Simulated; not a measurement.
Crystals of one structure type (bcc (W type)) and one family of elements, relaxed and computed with an electronic-structure code at the PBEsol level (PAW).

```json
[
 {"crystal": "Na", "V (Å³/atom)": "36.28", "K_Hill (GPa)": "7.9"},
 {"crystal": "K", "V (Å³/atom)": "70.82", "K_Hill (GPa)": "3.7"},
 {"crystal": "Rb", "V (Å³/atom)": "86.53", "K_Hill (GPa)": "?"},
 {"crystal": "Cs", "V (Å³/atom)": "108.61", "K_Hill (GPa)": "2.0"}
]
```

Q: Fit a straight line to ln K against ln V and predict the withheld value.

A: Least squares on the 3 shown rows: ln K = -1.24 × ln V + (6.539), with a scatter of 4 %. For Rb this gives 2.7. The run itself gave 2.9, slightly above the line. With only three points behind a two-parameter fit, the scatter understates the uncertainty, so a miss this small doesn't mark Rb as an exception.

All cells were relaxed under the symmetry of their starts (and spin orders); stability against distortions was not tested throughout. Spin–orbit coupling is left out wherever it is not named.

Potentials: the later of the program's two PAW sets.
